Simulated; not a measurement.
Where is the permittivity negative?

Candidates compared on computed values. Between its transverse and longitudinal optical frequencies a polar crystal has a negative permittivity, reflects like a metal and carries surface phonon polaritons.

The reference row is MgO. Cubic crystals with one infrared-active mode.

### Data

Where the numbers come from: ω_TO: PBE, linear response at the zone centre; ε∞, ε₀: PBE, linear response, mean over directions (which differ by under 30 %).

The figures follow from the printed values by these rules: Lyddane–Sachs–Teller: ω_LO = ω_TO √(ε₀/ε∞); surface mode against vacuum, where ε = −1: ω_TO √((ε₀ + 1)/(ε∞ + 1)); wavelength = 10⁴/wavenumber; width = (ω_LO − ω_TO)/ω_TO.

| crystal | ω_TO (cm⁻¹) | ε∞ | ε₀ (static) | ω_LO by LST (cm⁻¹) | surface mode (cm⁻¹) | surface-mode wavelength (μm) | band width (%) |
|---|---|---|---|---|---|---|---|
| CdF2 (fluorite) | 193 | 2.86 | 9.81 | 357.4 | 323.0 | 31.0 | 85 |
| MgO (rock salt), reference | 365 | 3.24 | 11.2 | 678.6 | 619.1 | 16.2 | 86 |
| CaF2 (fluorite) | 228 | 2.26 | 8.73 | 448.1 | 393.9 | 25.4 | 97 |
| BaF2 (fluorite) | 164 | 2.34 | 9.12 | 323.8 | 285.5 | 35.0 | 97 |

Runs started from generated or typed cells of the structure named: MgO; CaF2. Spin–orbit coupling is left out unless named.

### Worked example

Arithmetic for CaF2:

- ω_LO = 228 × √(8.73/2.26) = 448.1 cm⁻¹
- surface mode: 228 × √((8.73 + 1)/(2.26 + 1)) = 393.9 cm⁻¹
- surface-mode wavelength: 10⁴/393.9 = 25.4 μm
- band width: 100 × (448.1 − 228)/228 = 97 %

### Result

Ranking by band width, highest first: BaF2 (97 ± 6.3) ≈ CaF2 (97 ± 6.3), MgO (86 ± 6.0) ≈ CdF2 (85 ± 6.0). The ± follows from allowances picked for this note (ω_TO 3 %, ε∞ 4 %, ε₀ 5 %, 0.5 % on the figure itself), carried to first order and added in quadrature; ≈ joins neighbours closer than their two ± added in quadrature. 2 of the 3 others clearly beat the reference on this figure.

Wanted are high band width and low surface-mode wavelength; no other row betters these on both counts: MgO (86, 16.2); CaF2 (97, 25.4); BaF2 (97, 35.0), whose band is wider than that of CaF2 only before rounding and well within the ±. The reference is on the front.

### Caveats

Damping, which sets the quality of the modes, is not computed. Where several phases of a formula are at hand, those over 0.1 eV/atom above the lowest were not drawn (by r²SCAN where it compared them, else by the largest value; a layered or molecular lowest phase counts only with a dispersion term); other phases could lie lower still. Rows are perfect crystals in the structures named, stable or not; films, defects and interfaces will differ. The rows are a sample and no shortlist: familiar crystals first, some related and some not, whatever their agreement with measurement; tables with many equal figures were not kept. Limits of the draw: cubic crystals with one polar mode, ε₀ over 1.03 ε∞; for ε, a gap over 0.5 eV at its level, values under 300, no layered crystals; no unfamiliar magnets, and cubic perovskites only if shown or known to be stable. As a rule kept out of such tables: 4f compounds, open-shell compounds run without a Hubbard term, cells found unstable in the tests at hand, cells close to a higher symmetry, and runs set to a pressure or over 12 % in volume from the crystal's fullest run.
